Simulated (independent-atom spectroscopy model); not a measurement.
Calculated: angle-resolved photoelectron peak ratio of a uniform film on a substrate, with effective attenuation lengths from TPP-2M inelastic mean free paths (nominal band gaps) corrected for elastic scattering by the single-scattering albedo, Dirac-Hartree-Slater cross sections, magic-angle geometry in the dipole approximation. Angles are from the surface normal. Film Al₂O₃ (3.59 g/cm³) on GaN (6.15 g/cm³), photon energy 5414.7 eV, peaks Al 1s (film) and Ga 2s (substrate).

Attenuation lengths: 7.18 nm for the film peak in the film, 7.60 nm for the substrate peak in the film and 5.36 nm in the substrate.

Question: The model is R = R∞·[1 − exp(−d/(L_f cos θ))]/exp(−d/(L_s cos θ)), with L_f and L_s the lengths of the film and substrate peaks in the film, and R∞ = 1.117 the ratio of the two bulk signals. How thick is the film?

```
emission angle (°)  film/substrate ratio
                 0                 0.201
                10                 0.205
                20                 0.215
                30                 0.235
                40                 0.269
                45                 0.294
                50                 0.327
                55                 0.372
```

Answer: d = 1.2 nm. At normal emission 1 − exp(−d/L_f) = 0.154 and exp(−d/L_s) = 0.854, which gives R ≈ 0.201.
